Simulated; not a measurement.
BN in space group Pnma (No. 62; B on 4c, N on 4c) at seven volumes, LDA in a plane-wave PAW code, shape and atoms relaxed at each. One row is withheld.

```csv
V (Å³/atom),P (GPa),gap on the k-mesh (eV)
5.948,28.86,5.88
6.144,18.78,5.89
6.340,9.20,5.80
6.536,-0.01,5.64
6.732,-8.61,5.52
6.928,-16.38,5.42
7.124,?,?
```

**Question.** Fit the shown pressures and predict the withheld one.

**Answer.** P = (3/2)B₀(x^(7/2) − x^(5/2))[1 + (3/4)(B′ − 4)(x − 1)] with x = (V₀/V)^(2/3). Least squares on the six rows gives V₀ = 6.537 Å³/atom, B₀ = 294 GPa, B′ = 1.17. At V = 7.124, x = 0.9443 and P = -23.81 GPa. The run itself gave -23.29 GPa.

**Question.** Do the same for the gap.

**Answer.** A parabola in y = ln(V/V₀) gives E_g = 5.67 + (-3.9)y + (-15)y² eV; at y = 0.0860 that is 5.23 eV. The run gave 5.33 eV, so the parabola does not carry over to this volume; the band edges may move to other bands or points along the series.

The start of the workflow was typed in or built on a structure type; the Crystallography Open Database copy checked does not list it. It is neither the usual hexagonal BN (space group No. 194) nor one of the dense forms made under pressure, cubic (No. 216) and wurtzite (No. 186). Symmetry was held in the LDA relaxation; phonons on a q-mesh show no instability.

Potentials: the later of the program's two PAW sets.
